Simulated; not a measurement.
Consider the following.

Relaxed BiPt (NiAs type):

```
BiPt
1.0
    4.42671     0.00000     0.00000
   -2.21335     3.83364     0.00000
    0.00000     0.00000     5.57471
Bi Pt
2 2
Direct
  0.33333   0.66667   0.25000
  0.66667   0.33333   0.75000
  0.00000   0.00000   0.50000
  0.00000   0.00000   0.00000
```

Scan: atom 1 (Bi, nearest neighbour Pt at 2.911 Å; its periodic images, 4.4 Å or more away, move with it) is displaced towards the nearest neighbour, direction (-0.760, 0.439, -0.479) in Cartesian axes, by s. The other atoms stay.

Method: PBE (plane waves to 420 eV, PAW, scalar-relativistic). k mesh 10×10×7 (Γ-centred), Fermi-Dirac smearing 0.05 eV. E stands for the smeared free energy. With partly filled bands, energies and forces of such displacements shift with the k mesh and the smearing. BiPt is run without spin polarisation. BiPt was relaxed with its symmetry unable to fall. Spin-orbit coupling is left out, though Bi and Pt are heavy. The zero of ΔE is the undisplaced structure.

The scan covers s from -0.580 to 0.580 Å in 11 points.

Q: Is this a single well or a double well?

A: A single well with its minimum at or next to zero displacement.

Q: Is the energy the same for displacements of ±0.580 Å, and if not, which side lies higher?

A: Not even: the positive side lies higher at ±0.580 Å. With its periodic images moving along, the atom's site symmetry in this cell is -6m2.

Q: What is the energy change at s = 0.580 Å?

A: 1518 meV/cell.

Q: What is the force constant k = d²E/ds² of this move at s = 0?

A: 5.23 eV/Å².

(For displaced atoms, the force is minus the slope of the energy, and its curvature is a force constant, which sets phonon frequencies.)
